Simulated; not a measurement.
A distorted cell of Mg2Ge (anti-fluorite):

```
Mg2Ge
1.0
    0.00000     3.22904     2.97071
    3.22904     0.00000     2.97071
    3.22904     3.22904     0.00000
Ge Mg
1 2
Direct
  0.00000   0.00000   0.00000
  0.25000   0.25000   0.25000
  0.75000   0.75000   0.75000
```

Calculation: r2SCAN (plane waves to 500 eV, PAW, scalar-relativistic). k mesh 9×9×9 (Γ-centred), Fermi-Dirac smearing 0.05 eV. E stands for the smeared free energy. Stress and pressure are positive under compression. Mg2Ge was relaxed with its symmetry unable to fall.

### Question
What is the stress tensor (GPa)?

### Answer
```
  -0.39     0.00     0.00
   0.00    -0.39     0.00
   0.00     0.00     8.42
```
The pressure, a third of the trace, is 2.55 GPa.

### Question
It is the relaxed cell deformed to V/V₀ = 0.960, (c/a)/(c/a)₀ = 0.920, c along z, fractional positions held. What is its energy relative to the relaxed cell?

### Answer
38.2 meV/atom.

(A scan under strain: stresses follow from slopes of the energy per volume, elastic moduli from its curvatures.)
